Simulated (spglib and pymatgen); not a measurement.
# Na in P6₃/mmc

Space group P6₃/mmc (No. 194); a = b = 3.689 Å, c = 6.269 Å, α = β = 90.00°, γ = 120.00°

```tsv
atom	site	symmetry	x	y	z
Na	2c	-6m2	0.3333	0.6667	0.2500
```

List all atoms of the conventional cell.

2 atoms, in fractional coordinates:

| atom | x | y | z |
|---|---|---|---|
| Na | 0.3333 | 0.6667 | 0.2500 |
| Na | 0.6667 | 0.3333 | 0.7500 |

Coordinates from mp-10172 of the Materials Project (computed, not measured). Worked out with spglib and pymatgen to 0.01 Å.
